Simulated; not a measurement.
# PaPb3 in the AuCu3-type structure: a workflow

Method: PBEsol, scalar-relativistic; collinear spin; PAW, 420 eV, 8×8×8 k-mesh, Gaussian smearing of 0.05 eV; PAW files: the program's generated set soft_2.

The start was a prototype's sites filled with these elements, not a measured cell.

The start:

```
Pa Pb
1.0
     4.97107    0.00000    0.00000
     0.00000    4.97107    0.00000
     0.00000    0.00000    4.97107
Pa Pb
1 3
Direct
  0.00000 0.00000 0.00000
  0.00000 0.50000 0.50000
  0.50000 0.50000 0.00000
  0.50000 0.00000 0.50000
```

Starting moments (μB, in the order of the atoms): 2.0, 0.0, 0.0, 0.0.

The first steps of the search for zero pressure:

```
run   level  k-mesh        kind  V (Å³/atom)  P (GPa)  gap on the mesh (eV)
  1  PBEsol   8×8×8  fixed cell        30.71     -7.7                 metal
  2  PBEsol   8×8×8  fixed cell        29.18     -5.6                 metal
```

Problem. At which volume does PBEsol reach zero pressure?

Solution. About 26.6 Å³/atom, about 14 % under the start.

The steps that followed:

```
run   level  k-mesh        kind  V (Å³/atom)  P (GPa)  E − E(final) (meV/atom)  gap on the mesh (eV)
  3  PBEsol   8×8×8  fixed cell        27.72     -2.8                     10.3                 metal
  4  PBEsol   8×8×8  fixed cell        26.56      0.1                      0.0                 metal
```

Cell and atoms are those of this level's equilibrium.

The final structure (symmetry read at 0.01 Å). It takes space group Pm-3m (No. 221, cubic). Conventional cell: a = 4.736 Å, b = 4.736 Å, c = 4.736 Å, α = 90.00°, β = 90.00°, γ = 90.00°. Pa (site symmetry m-3m) is surrounded by 12 Pb at 3.35 Å. Pb (site symmetry 4/mmm) is surrounded by 4 Pa at 3.35 Å and 8 Pb at 3.35 Å. (Neighbours are counted to 15 % beyond the shortest distance.)

- At the final geometry the gap, band path included, is zero (metallic) and no site carries a moment.
- The equation of state gives B0 = 76 GPa and B0′ = 4.9.
- Against the elements' standard states, run alike and uncorrected, the formation energy is -0.05 eV/atom.
- The runs in the table took roughly 1.7 core-minutes.

**Reading the result.**

With 55 valence electrons in the calculation's cell and no magnetic order, the bands, two electrons each, can't all be full or empty: band theory demands a metal. (Only strong correlation, outside this picture, could make a Mott insulator of it.)

Spin–orbit coupling, which matters for such heavy elements, is left out. The starting moments died out; a magnetic state reached from other starts isn't excluded.
